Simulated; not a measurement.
Y$_{2}$C in space group R-3m (No. 166; C on 3a, Y on 6c) under volume change, plane-wave PAW PBE, shape and atoms relaxed at each volume.

```tsv
V (Å³/atom)	E − E(relaxed) (meV/atom)	P (GPa)
20.990	40.5	6.75
21.682	17.1	4.16
22.374	4.0	1.91
23.066	0.0	0.00
23.758	3.6	-1.66
24.450	13.8	-3.01
25.142	29.3	-4.13
```

What does a third-order Birch–Murnaghan fit give for V₀, B₀ and B′?

V₀ = 23.06 Å³/atom, B₀ = 58.3 GPa, B′ = 4.4.

The workflow started from an entry of the Crystallography Open Database (COD). Its standing as an ambient phase is unchecked. The cell was relaxed with PBE under the symmetry of its start; its stability against distortions is not shown here. No spin polarisation was allowed.

Potentials: the later of the program's two PAW sets.
